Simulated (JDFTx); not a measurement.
System: AlB2(0001) (P6/mmm bulk; lattice of mp-944, not re-optimised at this level), 1x1 cell of 8 atoms in 5 planes (B outermost, slab composition Al2B6), area 7.75 Å² a face, 6.3 Å between the outermost planes in a cell 22.5 Å high; k mesh 8×8×1, Fermi width 0.01 Ha, no spin polarisation. Whether this polymorph is the ambient one wasn't checked.

Profiles through the double layer of this slab, charged, in nonlinear PCM (GLSSA13), water, 0.5 M NaCl; PBE, GBRV ultrasoft potentials, plane waves to 20/100 Ha, a modified build of JDFTx. z is the height above the outermost atoms, φ the plane-averaged electrostatic potential energy of an electron (zero in the bulk liquid), ρ_b the bound charge of solvent and ions, s the cavity shape function (0 in the solid, 1 in the liquid).

| z (Å) | n (e/Å³) | s | φ (eV) | ρ_b (10⁻³ e/Å³) |
|---|---|---|---|---|
| 0.85 | 0.1711 | 0.00 | -1.816 | -0.08 |
| 1.32 | 0.0460 | 0.01 | -0.804 | -2.37 |
| 1.79 | 0.0108 | 0.25 | -0.056 | -5.09 |
| 2.25 | 0.0025 | 0.95 | -0.019 | 1.89 |
| 2.72 | 0.0006 | 1.00 | -0.017 | 0.71 |
| 3.19 | 0.0001 | 1.00 | -0.015 | 0.16 |
| 3.66 | 0.0000 | 1.00 | -0.013 | 0.03 |
| 4.13 | 0.0000 | 1.00 | -0.012 | 0.00 |
| 4.60 | 0.0000 | 1.00 | -0.011 | 0.00 |
| 5.07 | 0.0000 | 1.00 | -0.010 | 0.00 |
| 5.54 | 0.0000 | 1.00 | -0.009 | 0.00 |
| 6.00 | 0.0000 | 1.00 | -0.008 | 0.00 |
| 6.47 | 0.0000 | 1.00 | -0.007 | 0.00 |
| 6.94 | 0.0000 | 1.00 | -0.006 | 0.00 |
| 7.41 | 0.0000 | 1.00 | -0.006 | 0.00 |
| 7.88 | 0.0000 | 1.00 | -0.005 | 0.00 |

Question: Is the electrode positively or negatively charged, and roughly by how much?

Answer: Positively: σ = 3.5 μC/cm² per face. The liquid's bound charge is of the opposite sign overall, and far from the surface φ decays with the screening length (4.3 Å).
